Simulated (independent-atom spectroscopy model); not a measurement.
## X-ray reflectivity of NiO / Si

Model calculation of the specular X-ray reflectivity by Parratt recursion with Névot-Croce roughness and Henke factors; no beam divergence or background; θ is the grazing angle of incidence, not 2θ. Photon energy 8047.8 eV; layers from the top.

| layer | density (g/cm³) | thickness (nm) | roughness of its top (nm) |
| --- | --- | --- | --- |
| NiO | 6.59 | 14.6 | 0.59 |
| Si | 2.33 | substrate | 0.31 |

```
θ (°)  log₁₀ R
  0.1     0.00
 0.15    -0.01
  0.2    -0.01
 0.25    -0.02
  0.3    -0.06
 0.35    -0.18
  0.4    -0.61
 0.45    -1.95
  0.5    -1.66
 0.55    -1.45
  0.6    -1.67
 0.65    -2.27
  0.7    -3.40
 0.75    -2.57
  0.8    -2.33
 0.85    -2.42
  0.9    -2.80
 0.95    -3.74
    1    -3.72
 1.05    -3.11
  1.1    -3.00
 1.15    -3.16
  1.2    -3.64
 1.25    -5.16
  1.3    -4.12
 1.35    -3.64
  1.4    -3.58
 1.45    -3.77
  1.5    -4.32
 1.55    -6.61
  1.6    -4.54
 1.65    -4.14
  1.7    -4.10
 1.75    -4.32
  1.8    -4.87
 1.85    -5.89
  1.9    -4.94
 1.95    -4.61
    2    -4.59
 2.05    -4.80
  2.1    -5.30
 2.15    -5.82
  2.2    -5.31
 2.25    -5.05
  2.3    -5.04
 2.35    -5.24
  2.4    -5.64
 2.45    -5.92
  2.5    -5.66
 2.55    -5.47
  2.6    -5.47
 2.65    -5.64
  2.7    -5.93
 2.75    -6.11
  2.8    -5.98
 2.85    -5.86
  2.9    -5.87
 2.95    -6.01
    3    -6.22
 3.05    -6.34
```

The reflectivity stays below one half from 0.4° on. Away from its ends the grid shows 9 minima deeper than 0.02 in log₁₀ R, and log₁₀ R is -6.3 at 3.05°.
